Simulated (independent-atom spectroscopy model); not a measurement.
Calculated for a thin film: kinematic factor at the mean atomic weight, Rutherford cross section in the laboratory frame with L'Ecuyer screening, area = atoms × cross section. Energy loss, isotope splitting and nuclear resonances are left out, resolution is ideal, and atoms about as light as the ion give no peak. Conditions: 2 MeV ⁴He ions, scattering angle 170°.

Problem. Which composition gives this spectrum?

| energy (keV) | relative intensity |
| --- | --- |
| 505 | 0.27 |
| 1832 | 100.0 |

In this model the signal per atom, relative to the largest, is 0.00544 for the peak at 505, 1.00 for the peak at 1832.

A. Ta₄C₃
B. Ta₂C
C. Ta₂C₃
D. Ta₃C₂

Solution. B. Assignments: 505 C, 1832 Ta. Intensity over signal per atom gives C 0.27/0.00544 ≈ 50, Ta 100.0/1.00 ≈ 100, in the ratio 1 : 2.
